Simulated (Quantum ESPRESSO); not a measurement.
## How field gradients follow strain in Hf (P6/mmm)

```xyz
3
Lattice="4.9623 0.0000 0.0000 -2.4812 4.2975 0.0000 0.0000 0.0000 3.0862" Properties=species:S:1:pos:R:3 pbc="T T T"
Hf     2.4812     1.4325     1.5431
Hf     0.0000     2.8650     1.5431
Hf     0.0000     0.0000     0.0000
```
The cell comes from the Materials Project (a computed structure). It is Hf in P6/mmm; whether this form has been observed was not checked. Stability against distortions was not tested. The run has no spin polarisation.

The last row's change in full: strained by +2 % along the unique axis and by -1 % across it, fractional positions kept; the other rows go along the same path.

Method: field gradients by a PBE PAW density (pw.x of a modified build of Quantum ESPRESSO, JTH datasets) with the all-electron reconstruction of Petrilli and co-workers, 20 Ha, k-mesh 9×9×13 through Γ. Values are those of the named site's first atom. Cores are frozen. Hf had no test against all-electron runs. Spin–orbit coupling is left out, a limit on Hf. This crystal comes out metallic or nearly gapless here; its field gradients are sensitive to mesh and smearing. Static lattice: thermal averaging is not included.

Unchanged cell: Vzz Hf1 (a.u.) = -0.884, Vzz Hf2 (a.u.) = -0.697.

Question: How do these values move along the path (axial strain (%): -2, -1, +1, +2)?

Answer: 
```csv
axial strain (%),Vzz Hf1 (a.u.),Vzz Hf2 (a.u.)
-2,-0.577,-0.556
-1,-0.737,-0.631
0,-0.884,-0.697
+1,-1.021,-0.751
+2,-1.149,-0.794
```
